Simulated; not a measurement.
**PaH₂ in the ThH2-type structure**

Level of theory: DFT, PBE, scalar-relativistic, collinear spin; plane waves to 420 eV with PAW datasets, Γ-centred 12×12×12 mesh, 0.05 eV Gaussian smearing; PAW files: the program's generated set soft_2.

```yaml
crystal:
  lattice:
    - [-2.01562, 2.01562, 2.07225]
    - [2.01562, -2.01562, 2.07225]
    - [2.01562, 2.01562, -2.07225]
  atoms:
    - { symbol: Pa, position: [0.00000, 0.00000, 0.00000] }
    - { symbol: H, position: [0.75000, 0.25000, 0.50000] }
    - { symbol: H, position: [0.25000, 0.75000, 0.50000] }
```

The cell came from substitution into a structure type; whether the compound takes it is for experiment to say.

Magnetic state: non-magnetic, site spin moments none.

The cell above was scaled in volume, and shape and atoms were relaxed at each volume within its symmetry. Energies are counted from the cell above.

```csv
V (Å³/atom),ΔE (meV/atom),P (GPa),largest moment (μB)
10.61,9.5,5.2,0.00
10.78,4.9,3.7,0.00
11.00,?,?,?
11.23,0.0,-0.1,0.00
11.45,1.5,-1.8,0.00
11.67,5.2,-3.4,0.00
12.01,14.7,-5.4,0.00
12.35,27.5,-6.7,0.34
```

Task: Fill in the withheld row.

Result: ΔE (meV/atom): 1.1, P (GPa): 1.8, largest moment (μB): 0.00.

Task: Can a bulk modulus be trusted from these points?

Result: No. The site moments jump between neighbouring points, so the points belong to different magnetic states and not to one curve.

The magnetic state changes along the curve.

No spin–orbit coupling, a notable omission for heavy elements. The run wasn't fully tested for a lower electronic state. The run is a metal.

Run times: 8 of the runs behind this (inputs of 3 atoms) took 17 to 23 s of wall time each (median 19 s), on 2 threads of Arm Neoverse V2. Launch command: `dft run input.yaml --threads 2 --pin off --max-ram 3072MiB --backend cpu --events-out ev --progress --plain --runs-dir out`. The hosts were shared, and the program was a development build.
